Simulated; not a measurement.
Sb$_{2}$Pt (Pa-3), relaxed with HSE06 (plane waves, PAW): a = 6.4643 Å, b = 6.4643 Å, c = 6.4643 Å, α = 90.00°, β = 90.00°, γ = 90.00°. The k-mesh is 3×3×3, and the band edges were sought only along the band path, so the small gap is rough.

```
Quantity              Result
--------------------  ------
gap (eV)                0.11
B₀ by P(V) fit (GPa)     125
```

### Question
The same phase is relaxed and computed with LDA in the same code. The k-mesh is now 7×7×7. What are the cell and these values?

### Answer
a = 6.4206 Å, b = 6.4206 Å, c = 6.4206 Å, α = 90.00°, β = 90.00°, γ = 90.00°.

- gap (eV): none
- B₀ by P(V) fit (GPa): 127

All cells were relaxed under the symmetry of their starts (and spin orders); stability against distortions was not tested throughout. Rows with no word on spin ran without spin polarisation. Scalar-relativistic: spin–orbit coupling is off unless named, which matters more the heavier the elements.

Potentials: the later of the program's two PAW sets.

The program is a plane-wave DFT code.
